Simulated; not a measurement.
LaAlO$_{3}$:
```yaml
crystal:
  lattice:
    - [3.77605, 0.00000, 0.00000]
    - [0.00000, 3.77605, 0.00000]
    - [0.00000, 0.00000, 3.77605]
  atoms:
    - { symbol: Al, position: [0.50000, 0.50000, 0.50000] }
    - { symbol: La, position: [0.00000, 0.00000, 0.00000] }
    - { symbol: O, position: [0.50000, 0.50000, 0.00000] }
    - { symbol: O, position: [0.50000, 0.00000, 0.50000] }
    - { symbol: O, position: [0.00000, 0.50000, 0.50000] }
```

Relaxed with HSE06. Special points in fractions of this cell's reciprocal vectors: Γ (0.000, 0.000, 0.000); X (0.000, 0.500, 0.000); M (0.500, 0.500, 0.000); R (0.500, 0.500, 0.500).

Task: List the band energies nearest the valence-band maximum at these points for DFT-HSE06 with PAW potentials.

Result: In eV from the valence-band maximum; about four levels below and three above (degenerate sets whole), none deeper than 8.9 eV; points with the same levels are listed once.

```tsv
k	below	above
Γ	-1.58 -1.58 -1.58 -0.15 -0.15 -0.15	4.88 4.88 7.42 7.42 7.42
X	-1.81 -1.81 -1.21 -1.21	7.24 7.43 7.68
M	-1.64 -1.44 -1.44 -0.06	7.28 7.28 7.67
R	-1.60 -1.60 0.00 0.00 0.00	7.18 7.18 7.18
```

Space group Pm-3m (cubic perovskite). This is a known high-temperature phase of the composition, computed here at zero pressure and temperature. The HSE06 relaxation kept the symmetry of its start; its stability against distortions is not shown here. The hybrid was solved on a coarse mesh, the path and, where they were found, the r²SCAN edge points; its band edges are the extreme levels among these. Spin–orbit coupling is left out wherever it is not named.

Potentials: the later of the program's two PAW sets.
